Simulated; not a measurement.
In PBE+D3(BJ) (plane waves, PAW), Li in the hcp (Mg type) structure (P6_3/mmc) relaxes to a = 2.953 Å, c = 4.835 Å. Li has 12 nearest neighbours from 2.95 Å (anticuboctahedral).

Electronic character: metallic (no gap).

The workflow started from a Materials Project entry (that database holds measured and hypothetical structures alike); the Crystallography Open Database files this formula in space group No. 194, but the cells were not matched. It is not the phase usual at ambient conditions (space group No. 229). Symmetry was held in the PBE+D3(BJ) relaxation; whether a distortion lowers the energy is not shown. The pairwise dispersion correction was not fitted to metals. Axis ratios of metals converge slowly with the k-mesh, so a and c are less sure than the volume.

Potentials: the earlier of the program's two PAW sets.
